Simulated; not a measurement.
Mo2N:
```xyz
6
Lattice="-2.1270 2.1270 3.9643 2.1270 -2.1270 3.9643 2.1270 2.1270 -3.9643" Properties=species:S:1:pos:R:3 pbc="T T T"
Mo     0.0000     2.1270     3.8571
Mo     0.0000     0.0000     1.8749
Mo     0.0000     0.0000     6.0537
Mo     0.0000     2.1270     0.1072
N      2.1270     0.0000     1.9821
N      0.0000     0.0000     3.9643
```

Relaxed with r²SCAN. Special points in fractions of this cell's reciprocal vectors: Γ (0.000, 0.000, 0.000); X (0.000, 0.000, 0.500); P (0.250, 0.250, 0.250); N (0.000, 0.500, 0.000); M (0.500, 0.500, -0.500); S (0.322, 0.678, -0.322); S0 (-0.322, 0.322, 0.322); R (-0.144, 0.144, 0.500); G (0.500, 0.500, -0.144).

Question: List the band energies nearest the Fermi level at these points for r²SCAN (plane waves, PAW).

Answer: In eV from the Fermi level; about four levels below and three above (degenerate sets whole), none deeper than 8.9 eV; points with the same levels are listed once.

```tsv
k	below	above
Γ	-1.06 -1.06 -0.56 -0.56 -0.41	0.48 1.86 2.31
X	-1.98 -1.98 -1.90 -1.90	0.04 0.04 1.54 1.54
P	-1.47 -1.47 -1.42 -1.42	0.74 0.74 0.97 0.97
N	-2.05 -0.66 -0.34 -0.03	0.28 1.13 1.22
M	-3.78 -3.78 -0.25 -0.25	0.02 0.02 0.61 0.61
S	-1.53 -1.40 -0.41 -0.26	1.01 1.28 1.32
R	-2.68 -2.68 -1.91 -1.91	0.45 0.45 1.08 1.08
```

Space group I4_1/amd (anti-anatase). The first step of the workflow began from a Materials Project structure, measured or hypothetical; the Crystallography Open Database files this formula in space group No. 141, but the cells were not matched. Whether it is the stable phase at ambient conditions was not checked. Symmetry was held in the r²SCAN relaxation; its stability against distortions is not shown here. The run is not spin-polarised. Scalar-relativistic: spin–orbit coupling is off unless named, which matters more the heavier the elements.

Potentials: the earlier of the program's two PAW sets.
